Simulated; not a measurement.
BeS (Pnma), relaxed with r²SCAN+D4 (plane waves, PAW): a = 5.9213 Å, b = 3.4850 Å, c = 5.9692 Å, α = 90.00°, β = 90.00°, γ = 90.00°.

| Property | Result |
|---|---|
| gap (eV) | 4.22 |
| ΔH_f (eV/atom) | -1.13 |
| B₀ by P(V) fit (GPa) | 47.6 |
| K_Hill (GPa) | 56.2 |
| G_Hill (GPa) | 42.9 |
| electron conductivity mass (mₑ) | 0.53 |
| Θ_D (K) | 581 |

Question: The same phase is relaxed and computed with LDA in the same code. What are the cell and these values now?

Answer: a = 5.810 Å, b = 3.444 Å, c = 5.908 Å, α = 90.00°, β = 90.00°, γ = 90.00°.

- gap (eV): 3.45
- ΔH_f (eV/atom): -1.02
- B₀ by P(V) fit (GPa): 42.1
- K_Hill (GPa): 52.3
- G_Hill (GPa): 41.0
- electron conductivity mass (mₑ): 0.52
- Θ_D (K): 564

Typed or built starts, not in the databases checked: BeS, Pnma (Be on 4c, S on 4c). All cells were relaxed under the symmetry of their starts (and spin orders); stability against distortions was not tested throughout.

Potentials: the earlier of the program's two PAW sets. The files were generated under PBE; for other functionals the program regenerates the frozen cores, and for LDA and PBEsol the local potential too.

The program is a plane-wave DFT code.

Formation energies count from the lowest solids of the elements computed at the same level, not from gases.
